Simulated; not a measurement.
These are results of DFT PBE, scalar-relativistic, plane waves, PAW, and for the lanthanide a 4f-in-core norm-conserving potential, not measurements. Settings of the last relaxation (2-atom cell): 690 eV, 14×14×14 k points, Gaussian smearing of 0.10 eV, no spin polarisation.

Formation energies are uncorrected and count from the elements' standard states at the same level.

Q: Suggest a trial structure for a cubic metal that holds Tb and 1 more element, with a formation energy near −1.63 eV/atom and a density near 6.85 g/cm³, in a cell of 2 atoms.

A: TbP, space group Fm-3m (No. 225). Around Tb lie 6 P at 2.84 Å; P is surrounded by 6 Tb at 2.84 Å.

```xyz
2
Lattice="0.0000 2.8447 2.8447 2.8447 0.0000 2.8447 2.8447 2.8447 0.0000" Properties=species:S:1:pos:R:3 pbc="T T T"
Tb    0.0000    0.0000    0.0000
P     2.8447    2.8447    2.8447
```

| Quantity | Value |
| --- | --- |
| Volume per atom | 23.02 Å³ |
| Density | 6.85 g/cm³ |
| Energy over the elements | −1.63 eV/atom |
| Gap on the 14×14×14 mesh of the 2-atom cell | 0 eV (a metal) |

The cell was reached from a generator's guess, though it ends in a space group that the part of the Crystallography Open Database at hand lists for this formula. Other answers may fit too; this one was computed.

The reference form of P is held partly by dispersion forces, which this level lacks. A later test with randomly moved atoms came back to the same energy, though modes that don't fit the test's cell weren't probed.

The lanthanide is trivalent by construction, without f bands, f moments or other valences. The reference runs of the other elements, and any phases without the lanthanide, used 420 eV, which shifts energies against them by under 10 meV/atom. The lanthanide's reference is the lowest of its hcp, dhcp and fcc cells.

Of two of the runs behind this (PBE cell relaxation; inputs of 2 atoms), the shorter took 9.2 s of wall time and the longer 43 s, on one thread of Intel Xeon Platinum 8259CL (Skylake/Cascade Lake). Launch command: `dft run input.yaml --threads 1 --pin off --max-ram 2816MiB --backend cpu --events-out ev --progress --plain --runs-dir out`. The hosts were shared, and the program was a development build.
